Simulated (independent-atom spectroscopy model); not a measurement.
Simulated characterisation of Li₆Br₃N

Density 2.788 g/cm³ (from a cell in the Crystallography Open Database); formula mass 295 g/mol; mass fractions Li 14.1 %, Br 81.2 %, N 4.7 %.

**Microprobe k-ratios.** Simulated microprobe data: single-scattering Monte Carlo (8000 tracks, Dirac elastic cross sections, Joy-Luo stopping), k-ratios against notional pure-element standards, absorption on the way out, no fluorescence or Coster-Kronig feeding. H to Be give no line. Absorption of lines under 1 keV comes from tables that are poor there, so their k-ratios are uncertain by tens of per cent; lines near an edge of the matrix are ill-defined too.

Beam 10 keV at normal incidence, take-off angle 40°.

| line | mass share (%) | k-ratio | k / mass fraction | escaping fraction | mean depth (nm) |
| --- | --- | --- | --- | --- | --- |
| Br Lα | 81.2 | 0.762 | 0.94 | 0.89 | 320 |
| N Kα | 4.7 | 0.0168 | 0.35 | 0.21 | 350 |

**Electron backscattering and penetration.** Simulated by single-scattering Monte Carlo in a thick homogeneous target (6000 tracks per energy, so values carry statistical noise): Dirac partial-wave elastic cross sections of free atoms and continuous slowing down by the Joy-Luo formula, without straggling or secondary electrons. Tracks are followed down to 3 % of the beam energy or 100 eV, whichever is larger.

Beam tilt 0° from the normal.

```
beam (keV)  backscatter coefficient  mean exit energy / beam energy  depth holding 99 % of tracks (nm)  median deposition depth (nm)  radius holding 90 % of exits (nm)
         2                     0.27                            0.67                                 90                            29                                 43
        15                     0.28                            0.67                               2100                           660                               1200
        20                     0.28                            0.68                               3300                          1100                               1900
```

Cost: of two timed runs behind this (inputs of 10 atoms), the shorter needed 0.41 s of wall time and the longer 1.1 s, on one thread of Intel Xeon at 2.6 GHz (Ice Lake). The hosts were shared with other jobs, which can slow a run.
